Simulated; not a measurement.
Given:

ZrS:
Space group P4/nmm, origin choice 1 (No. 129); a = b = 3.605 Å, c = 5.541 Å, α = β = γ = 90.00°

```csv
atom,site,symmetry,x,y,z
Zr,2c,4mm,0.5000,0.0000,0.1871
S,2c,4mm,0.0000,0.5000,0.2962
```

This is the PBE-relaxed structure.

**Question.** All from DFT-PBE with PAW potentials, unless another level is named. Estimate the electronic character.

**Answer.** metallic (no gap).

**Question.** Predict the density of states at the Fermi level.

**Answer.** 0.74 states/eV per atom (mean over ±0.08 eV).

**Question.** Next, the formation energy from the elements (no fitted shifts)?

**Answer.** -1.48 eV/atom.

The first step of the workflow began from a Materials Project structure, measured or hypothetical; the Crystallography Open Database files this formula in space group No. 129, but the cells were not matched. Its standing as an ambient phase is unchecked. Symmetry was held in the PBE relaxation; whether a distortion lowers the energy is not shown. No spin polarisation was allowed. The references are the lowest solids computed at this level, not always the standard phases. Scalar-relativistic: spin–orbit coupling is off unless named, which matters more the heavier the elements.

Potentials: the earlier of the program's two PAW sets.
